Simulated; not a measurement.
TePb$_{2}$Se:
```
TePb2Se
1.0
    2.24713     1.29738     7.33220
   -2.24713     1.29738     7.33220
    0.00000    -2.59477     7.33220
Te Pb Se
1 2 1
Direct
  0.50000   0.50000   0.50000
  0.74461   0.74461   0.74461
  0.25539   0.25539   0.25539
  0.00000   0.00000   0.00000
```

Relaxed with r²SCAN. Special points in fractions of this cell's reciprocal vectors: Γ (0.000, 0.000, 0.000); T (0.500, 0.500, 0.500); H2 (0.812, 0.188, 0.500); H0 (0.500, -0.188, 0.188); L (0.500, 0.000, 0.000); S0 (0.344, -0.344, 0.000); S2 (0.656, 0.000, 0.344); F (0.500, 0.000, 0.500).

Problem. List the band energies nearest the valence-band maximum at these points for DFT-r²SCAN with PAW potentials.

Solution. In eV from the valence-band maximum; about four levels below and three above (degenerate sets whole), none deeper than 8.9 eV; points with the same levels are listed once.

```tsv
k	below	above
Γ	-1.59 -0.91 -0.91 0.00	0.94 1.74 1.74
T	-1.03 -1.03 -0.91 -0.77	2.36 2.69 2.85 2.85
H2	-2.71 -2.47 -1.32 -1.30	2.48 2.76 3.63
L	-2.59 -1.99 -1.98 -1.92	3.36 3.40 3.67
S0	-3.15 -2.17 -1.80 -0.63	1.82 3.22 3.45
F	-2.95 -1.17 -1.11 0.00	0.88 1.76 1.77
```

Space group R-3m. The first step of the workflow began from a Materials Project structure, measured or hypothetical; the Crystallography Open Database copy checked does not list it. With Te and Se taken as one species the cell has the higher symmetry Fm-3m, so it may be an ordered model of a mixed-site phase. Whether it is the stable phase at ambient conditions was not checked. The r²SCAN relaxation kept the symmetry of its start; its stability against distortions is not shown here. Scalar-relativistic: spin–orbit coupling is off unless named, which matters more the heavier the elements.

Potentials: the later of the program's two PAW sets.
